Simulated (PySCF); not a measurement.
A molecule has these computed properties:

| Property | Result |
|---|---|
| mean static polarisability (PBE/def2-TZVPD, PySCF; gas phase, geometry B3LYP-D3(BJ)/def2-TZVP) | 53.9 bohr³ |
| dipole moment (ωB97X/def2-TZVPD, PySCF; gas phase, geometry B3LYP-D3(BJ)/def2-TZVP) | 1.25 D |
| mean static polarisability (ωB97X/def2-TZVPD, PySCF; gas phase, geometry B3LYP-D3(BJ)/def2-TZVP) | 52.6 bohr³ |
| dipole moment (PBE/def2-TZVPD, PySCF; gas phase, geometry B3LYP-D3(BJ)/def2-TZVP) | 1.10 D |
| orbital gap (PBE/def2-TZVPD, PySCF; gas phase, geometry B3LYP-D3(BJ)/def2-TZVP) | 2.16 eV |
| highest occupied level (ωB97X/def2-TZVPD, PySCF; gas phase, geometry B3LYP-D3(BJ)/def2-TZVP) | -9.33 eV |
| highest occupied level (PBE/def2-TZVPD, PySCF; gas phase, geometry B3LYP-D3(BJ)/def2-TZVP) | -5.86 eV |
| orbital gap (ωB97X/def2-TZVPD, PySCF; gas phase, geometry B3LYP-D3(BJ)/def2-TZVP) | 8.63 eV |

Problem. Identify it.
A) BrHg+ (SMILES [Br][Hg+])
B) H2AlBr (SMILES [AlH2][Br])
C) GeSe (SMILES [Ge]=[Se])
D) HBrSe (SMILES [SeH]Br)

Solution. D, HBrSe (SMILES [SeH]Br). The others differ: BrHg+ (SMILES [Br][Hg+]) has highest occupied level -13.20 eV (PBE/def2-TZVPD, PySCF; gas phase, geometry r2SCAN-D4/def2-TZVP) and orbital gap 1.12 eV (PBE/def2-TZVPD, PySCF; gas phase, geometry r2SCAN-D4/def2-TZVP); H2AlBr (SMILES [AlH2][Br]) has orbital gap 10.75 eV (ωB97X/def2-TZVPD, PySCF) and highest occupied level -10.62 eV (ωB97X/def2-TZVPD, PySCF); GeSe (SMILES [Ge]=[Se]) has orbital gap 3.38 eV (PBE/def2-TZVPD, PySCF) and dipole moment 1.71 D (PBE/def2-TZVPD, PySCF).
